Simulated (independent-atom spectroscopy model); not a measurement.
CsEuCl₃: ion backscattering

Material: CsEuCl₃, density 3.703 g/cm³ (from a cell in the Crystallography Open Database). Simulated ion backscattering from a thin film (Rutherford cross sections with L'Ecuyer screening, mean atomic weights, no energy loss or resonances); ideal resolution, and atoms about as light as the ion give no peak.

Conditions: 0.3 MeV ¹H ions, scattering angle 120°.

| energy (keV) | assignment | relative intensity | kinematic factor | cross section (b/sr) |
| --- | --- | --- | --- | --- |
| 275.5 | Cl | 22.6 | 0.9183 | 7.34 |
| 293.3 | Cs | 76.8 | 0.9775 | 74.8 |
| 294.1 | Eu | 100.0 | 0.9803 | 97.4 |

Question: How do the shares of the listed intensity compare with the atomic fractions?

Answer: Eu: 50.2 % of the intensity, 20.0 % of the atoms; Cs: 38.5 % of the intensity, 20.0 % of the atoms; Cl: 11.3 % of the intensity, 60.0 % of the atoms. The Rutherford cross section grows roughly as Z².
